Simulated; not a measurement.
MgS:
Space group F-43m (No. 216); a = 5.652 Å, b = 5.652 Å, c = 5.652 Å, α = 90.00°, β = 90.00°, γ = 90.00°

```
atom  site  symmetry       x       y       z
----  ----  --------  ------  ------  ------
S       4c      -43m  0.2500  0.2500  0.2500
Mg      4a      -43m  0.0000  0.0000  0.0000
```
(The calculation used a cell of 2 atoms; values per cell refer to that cell.)

This is the PBEsol-relaxed structure.

All from PBEsol in a plane-wave PAW code, unless another level is named. Predict the largest static χ(2) component (electronic, ions clamped).

4.2 pm/V.

Next, the electronic dielectric constant ε∞ (DFPT)?

4.14.

What about the static dielectric constant ε0 (ions relaxed, cell fixed)?

6.69.

Next, the Born charges (a third of the trace)?

S -1.89, Mg +1.89 e.

A made-up cell: these elements were put on the sites of a structure type; the Crystallography Open Database copy checked does not list it. COD files the formula under space group No. 225, so this cell is another polymorph or a model. Whether it is the stable phase at ambient conditions was not checked. The cell was relaxed with PBEsol under the symmetry of its start; phonons on a q-mesh show no instability.

Potentials: the later of the program's two PAW sets.
